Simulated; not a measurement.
CmGe₂ in the MoSi2-type structure

The computed numbers are results of PBEsol, scalar-relativistic (collinear spin) in a plane-wave PAW code at 420 eV, 12×12×12 k-mesh, Gaussian smearing of 0.05 eV; PAW files: the program's generated set soft_2.

```cif
data_structure
_symmetry_space_group_name_H-M 'I4/mmm'
_symmetry_Int_Tables_number 139
_cell_length_a 3.4873
_cell_length_b 3.4873
_cell_length_c 10.1019
_cell_angle_alpha 90.000
_cell_angle_beta 90.000
_cell_angle_gamma 90.000
_cell_volume 122.85
loop_
_atom_site_label
_atom_site_type_symbol
_atom_site_symmetry_multiplicity
_atom_site_Wyckoff_symbol
_atom_site_fract_x
_atom_site_fract_y
_atom_site_fract_z
_atom_site_occupancy
Cm1 Cm 2 a 0.00000 0.00000 0.00000 1
Ge1 Ge 4 e 0.00000 0.00000 0.30436 1
```

The structure was built from a prototype; whether the compound forms in it isn't claimed.

Magnetic state: ferromagnetic, site spin moments Cm 6.80 μB.

The pressure at this geometry is 0.0 GPa.

Question: Which orbitals carry the states at the Fermi level, and how many states are there?

Answer: Within 0.1 eV of it: Ge 4p 36 %, Cm 6d 36 %, Cm 5f 18 % (shares among the projected shells). The density of states at the Fermi level is about 1.9 states/eV per cell, averaged over 0.3 eV.

Density of states (tetrahedra, averaged over 0.5 eV; states/eV per cell of 3 atoms; energy in eV from the Fermi level):

```tsv
E (eV)	DOS
-7.60	0.9
-7.10	1.1
-6.60	0.9
-6.10	0.3
-5.60	0.1
-5.10	0.2
-4.60	0.8
-4.10	1.4
-3.60	1.7
-3.10	8.5
-2.60	6.6
-2.10	2.3
-1.60	1.7
-1.10	2.0
-0.60	1.9
-0.10	1.7
0.40	4.8
0.90	7.8
1.40	4.3
1.90	2.0
2.40	1.4
2.90	1.7
3.40	1.7
3.90	2.2
4.40	2.1
4.90	2.4
5.40	2.2
5.90	2.0
```

Without a U the 5f levels of Cm lie too near the Fermi level, so their share of the states there, and what hangs on it, is overstated. For elements this heavy, spin–orbit coupling would shift levels and gaps; it isn't included here. The run wasn't fully tested for a lower electronic state. Site moments are of spin, integrated over atomic spheres. No antiparallel order was tried.

Time and hardware: the run behind this (3 atoms in its input, 2 SCF iterations) took 50 s on 4 threads (processor not recorded). The program was a development build.
